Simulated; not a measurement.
# Electric field gradients in InSe

The cell is a Materials Project structure (computed, not necessarily an observed phase) whose atoms were relaxed with PBE, the cell held.

```cif
data_InSe
_symmetry_space_group_name_H-M 'P6_3/mmc'
_symmetry_Int_Tables_number 194
_cell_length_a 4.0417
_cell_length_b 4.0417
_cell_length_c 17.4284
_cell_angle_alpha 90.000
_cell_angle_beta 90.000
_cell_angle_gamma 120.000
loop_
_atom_site_label
_atom_site_type_symbol
_atom_site_symmetry_multiplicity
_atom_site_Wyckoff_symbol
_atom_site_fract_x
_atom_site_fract_y
_atom_site_fract_z
In In 4 f 0.3333 0.6667 0.3306
Se Se 4 f 0.3333 0.6667 0.5953
```

One atom of each set is listed.

All values are calculated (DFT, r2SCAN, plane waves and PAW, scalar-relativistic, 500 eV cutoff, Γ-centred 9×9×2 k-points, Fermi–Dirac smearing 0.05 eV), not measured.

V_zz is the principal component of the electric field gradient with the largest magnitude, η = (V_xx − V_yy)/V_zz and C_Q = eQV_zz/h.

113In: I = 9/2, Q = 761.0 mb. Q values from Pyykkö, Mol. Phys. 116, 1328 (2018).

| site | atoms | first shell | V_xx, V_yy, V_zz (10²¹ V/m²) | η | C_Q (MHz) |
| --- | --- | --- | --- | --- | --- |
| In | 4 | 3 Se at 2.67 Å; also 1 In at 2.81 Å | 5.85, 5.85, -11.70 | 0.00 | -215 |
| Se | 4 | 3 In at 2.67 Å | 3.20, 3.20, -6.40 | 0.00 | – |

An axis of threefold or higher order runs through In and Se, so V_zz lies along it and η is zero.

Se has no stable isotope with a ground-state quadrupole moment in the table, so no C_Q is given.

Without spin–orbit coupling (the program notes it for In) the gradients can shift by some per cent, and by up to a factor of two, as the program warns.

The run took 59 s of wall time (59 s of CPU time) and 1.1 GiB at its peak, on 1 thread of Arm Neoverse V2 (aarch64; 8 cores open to the job, memory cap 3.0 GiB, no GPU), a shared host with a load of 0.6 a core.
